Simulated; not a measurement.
Ag$_{2}$S in space group Cmcm (No. 63; Ag on 4c, Ag on 4b, S on 4c) at seven volumes, plane-wave PAW PBEsol, shape and atoms relaxed at each. One row is withheld.

```json
[
 {"V (Å³/atom)": "17.640", "P (GPa)": "2.94", "gap on the k-mesh (eV)": "0.29"},
 {"V (Å³/atom)": "18.221", "P (GPa)": "1.80", "gap on the k-mesh (eV)": "0.52"},
 {"V (Å³/atom)": "18.803", "P (GPa)": "?", "gap on the k-mesh (eV)": "?"},
 {"V (Å³/atom)": "19.385", "P (GPa)": "0.00", "gap on the k-mesh (eV)": "0.95"},
 {"V (Å³/atom)": "19.966", "P (GPa)": "-0.35", "gap on the k-mesh (eV)": "0.93"},
 {"V (Å³/atom)": "20.548", "P (GPa)": "-0.65", "gap on the k-mesh (eV)": "0.87"},
 {"V (Å³/atom)": "21.129", "P (GPa)": "-1.09", "gap on the k-mesh (eV)": "0.84"}
]
```

Task: Fit the shown pressures and predict the withheld one.

Result: P = (3/2)B₀(x^(7/2) − x^(5/2))[1 + (3/4)(B′ − 4)(x − 1)] with x = (V₀/V)^(2/3). Least squares on the six rows gives V₀ = 19.508 Å³/atom, B₀ = 18.8 GPa, B′ = 9.27. At V = 18.803, x = 1.0248 and P = 0.82 GPa. The run itself gave 0.79 GPa.

Task: Do the same for the gap.

Result: A parabola in y = ln(V/V₀) gives E_g = 0.91 + (2.2)y + (-41)y² eV; at y = -0.0368 that is 0.77 eV. The run gave 0.76 eV.

The first step of the workflow began from a Materials Project structure, measured or hypothetical; the Crystallography Open Database copy checked does not list it. COD files the formula under space group No. 4, 14, so this cell is another polymorph or a model. Its standing as an ambient phase is unchecked. Symmetry was held in the PBEsol relaxation; its stability against distortions is not shown here. The run is not spin-polarised. Scalar-relativistic: spin–orbit coupling is off unless named, which matters more the heavier the elements.

Potentials: the later of the program's two PAW sets.
